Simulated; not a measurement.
# Property card for BeTe

BeTe:
```
CELL_PARAMETERS angstrom
      0.00000     2.67995     2.67995
      2.67995     0.00000     2.67995
      2.67995     2.67995     0.00000
ATOMIC_POSITIONS crystal
  Te 0.00000 0.00000 0.00000
  Be 0.50000 0.50000 0.50000
```

Space group Fm-3m (No. 225), rock salt; conventional cell a = b = c = 5.360 Å, α = β = γ = 90.00°.

Method: PBE in a plane-wave PAW code. Geometry: relaxed at this level of theory. Other levels are named where they apply.

**Cell and energy**

| Item | Value |
|---|---|
| Volume per atom | 19.25 Å³ |
| Density | 5.89 g/cm³ |
| Formation energy from the elements (no fitted shifts) | 0.15 eV/atom |

**Electronic structure**

| Quantity | Result |
|---|---|
| Electronic character | metallic (no gap) |
| Density of states at the Fermi level | 0.32 states/eV per atom (mean over ±0.08 eV) |

**Mechanics**

| Quantity | Value |
|---|---|
| Bulk modulus (Birch–Murnaghan fit) | 66.8 GPa |
| Pressure derivative B′ | 4.1 |

The cell is a constructed one: a structure type filled with these elements; neither database checked (COD, Materials Project) lists it. COD files the formula under space group No. 216, so this cell is another polymorph or a model. Whether it is the stable phase at ambient conditions was not checked. The PBE relaxation kept the symmetry of its start; whether a distortion lowers the energy is not shown. The references are the lowest solids computed at this level, not always the standard phases. Spin–orbit coupling is left out wherever it is not named.

Potentials: the later of the program's two PAW sets.
